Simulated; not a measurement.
AlP:
```
CELL_PARAMETERS angstrom
      0.00000     2.73920     2.73920
      2.73920     0.00000     2.73920
      2.73920     2.73920     0.00000
ATOMIC_POSITIONS crystal
  Al 0.00000 0.00000 0.00000
  P  0.25000 0.25000 0.25000
```

Relaxed with r²SCAN.

Give the Bader charges and basin volumes of the independent atoms, DFT-r²SCAN with PAW potentials.



```
atom  Bader charge (e)  Bader volume (Å³)
----  ----------------  -----------------
Al1              +2.19                6.3
P2               -2.19               34.8
```

Space group F-43m (zinc blende). Symmetry was held in the r²SCAN relaxation.

Potentials: the earlier of the program's two PAW sets.
